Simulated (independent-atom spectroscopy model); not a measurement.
Calculated for a thin film: kinematic factor at the mean atomic weight, Rutherford cross section in the laboratory frame with L'Ecuyer screening, area = atoms × cross section. Energy loss, isotope splitting and nuclear resonances are left out, resolution is ideal, and atoms about as light as the ion give no peak. Conditions: 2.3 MeV ⁴He ions, scattering angle 120°.

Problem. Every element of the compound shows at least one peak. Which elements are present, and in what ratio?

```csv
energy (keV),relative intensity
309,0.36
1066,7.6
1209,4.9
1874,100.0
```

In this model the signal per atom, relative to the largest, is 0.00718 for the peak at 309, 0.0765 for the peak at 1066, 0.0989 for the peak at 1209, 1.00 for the peak at 1874.

Solution. LiNi₂O₂F. Assignments: 309 Li, 1066 O, 1209 F, 1874 Ni. Intensity over signal per atom gives Li 0.36/0.00718 ≈ 50, O 7.6/0.0765 ≈ 100, F 4.9/0.0989 ≈ 50, Ni 100.0/1.00 ≈ 100, in the ratio 1 : 2 : 1 : 2.
